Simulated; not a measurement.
SiO₂:
```yaml
crystal:
  lattice:
    - [4.94828, 0.00000, 0.00000]
    - [-2.47414, 4.28534, 0.00000]
    - [0.00000, 0.00000, 5.44127]
  atoms:
    - { symbol: Si, position: [0.00000, 0.47027, 0.33333] }
    - { symbol: Si, position: [0.52973, 0.52973, 0.00000] }
    - { symbol: Si, position: [0.47027, 0.00000, 0.66667] }
    - { symbol: O, position: [0.14537, 0.73288, 0.54797] }
    - { symbol: O, position: [0.26712, 0.41249, 0.21464] }
    - { symbol: O, position: [0.58751, 0.85463, 0.88130] }
    - { symbol: O, position: [0.73288, 0.14537, 0.45203] }
    - { symbol: O, position: [0.41249, 0.26712, 0.78536] }
    - { symbol: O, position: [0.85463, 0.58751, 0.11870] }
```

Relaxed with PBEsol. Independent-particle spectrum: no excitons, no local fields, no scissors shift; 0.1 eV broadening; ε₁ of the summed bands alone.

**Question.** Tabulate the dielectric function from PBEsol in a plane-wave PAW code.

**Answer.** 

| E (eV) | ε₁ xx | ε₂ xx | ε₁ zz | ε₂ zz |
|---|---|---|---|---|
| 0.0 | 2.46 | 0.00 | 2.48 | 0.00 |
| 0.3 | 2.46 | 0.00 | 2.48 | 0.00 |
| 0.6 | 2.46 | 0.00 | 2.48 | 0.00 |
| 0.9 | 2.46 | 0.00 | 2.48 | 0.00 |
| 1.2 | 2.47 | 0.00 | 2.49 | 0.00 |
| 1.5 | 2.48 | 0.00 | 2.50 | 0.00 |
| 1.8 | 2.49 | 0.00 | 2.51 | 0.00 |
| 2.1 | 2.50 | 0.00 | 2.52 | 0.00 |
| 2.4 | 2.52 | 0.00 | 2.54 | 0.00 |
| 2.7 | 2.54 | 0.00 | 2.56 | 0.00 |
| 3.0 | 2.56 | 0.00 | 2.58 | 0.00 |
| 3.3 | 2.58 | 0.00 | 2.60 | 0.00 |
| 3.6 | 2.61 | 0.00 | 2.63 | 0.00 |
| 3.9 | 2.64 | 0.00 | 2.66 | 0.00 |
| 4.2 | 2.67 | 0.00 | 2.70 | 0.00 |
| 4.5 | 2.71 | 0.00 | 2.74 | 0.00 |
| 4.8 | 2.76 | 0.00 | 2.79 | 0.00 |
| 5.1 | 2.81 | 0.00 | 2.84 | 0.00 |
| 5.4 | 2.88 | 0.00 | 2.90 | 0.00 |
| 5.7 | 2.95 | 0.00 | 2.98 | 0.00 |
| 6.0 | 3.04 | 0.00 | 3.07 | 0.00 |
| 6.3 | 3.15 | 0.00 | 3.18 | 0.00 |
| 6.6 | 3.29 | 0.01 | 3.33 | 0.00 |
| 6.9 | 3.48 | 0.03 | 3.53 | 0.01 |
| 7.2 | 3.82 | 0.17 | 3.91 | 0.18 |
| 7.5 | 3.90 | 0.49 | 3.99 | 0.51 |
| 7.8 | 3.96 | 0.68 | 4.06 | 0.71 |
| 8.1 | 4.06 | 0.84 | 4.18 | 0.88 |
| 8.4 | 4.22 | 1.05 | 4.39 | 1.11 |
| 8.7 | 4.42 | 1.39 | 4.77 | 1.50 |
| 9.0 | 4.69 | 2.11 | 5.27 | 3.17 |
| 9.3 | 4.31 | 2.81 | 3.70 | 3.62 |
| 9.6 | 3.88 | 2.94 | 2.79 | 3.74 |
| 9.9 | 3.52 | 3.71 | 1.91 | 2.84 |
| 10.2 | 2.36 | 3.44 | 2.46 | 2.20 |
| 10.5 | 2.08 | 3.26 | 2.58 | 2.65 |
| 10.8 | 1.52 | 2.75 | 1.99 | 2.49 |
| 11.1 | 1.72 | 2.48 | 2.02 | 2.12 |
| 11.4 | 1.85 | 2.20 | 2.84 | 2.47 |
| 11.7 | 2.14 | 2.69 | 1.56 | 2.71 |
| 12.0 | 1.73 | 2.88 | 1.47 | 2.32 |

**Question.** From ε at 8.0 eV (xx: 4.02 + 0.79i), find n, k, the normal reflectivity and the absorption coefficient.

**Answer.** n = 2.01, k = 0.196, R = 12 %, α = 2kE/ħc = 160000 cm⁻¹.

With all bands, ε∞ without local fields is 2.61 (xx = yy), 2.62 (zz). DFPT, with local fields, gives 2.49 (xx = yy), 2.52 (zz).

Space group P3_221. The PBEsol relaxation kept the symmetry of its start.

Potentials: the earlier of the program's two PAW sets. The files were generated under PBE; for other functionals the program regenerates the frozen cores, and for LDA and PBEsol the local potential too.
